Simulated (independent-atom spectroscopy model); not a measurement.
## GdErCo₄: ion backscattering

Material: GdErCo₄, density 10.172 g/cm³ (from a DFT-relaxed cell). Simulated ion backscattering from a thin film (Rutherford cross sections with L'Ecuyer screening, mean atomic weights, no energy loss or resonances); ideal resolution, and atoms about as light as the ion give no peak.

Conditions: 2 MeV ⁴He ions, scattering angle 165°.

| energy (keV) | assignment | relative intensity | kinematic factor | cross section (b/sr) |
| --- | --- | --- | --- | --- |
| 1531 | Co | 63.2 | 0.7653 | 0.965 |
| 1809 | Gd | 88.7 | 0.9047 | 5.42 |
| 1820 | Er | 100.0 | 0.9102 | 6.11 |

Problem. How do the shares of the listed intensity compare with the atomic fractions?

Solution. Er: 39.7 % of the intensity, 16.7 % of the atoms; Gd: 35.2 % of the intensity, 16.7 % of the atoms; Co: 25.1 % of the intensity, 66.7 % of the atoms. The Rutherford cross section grows roughly as Z².
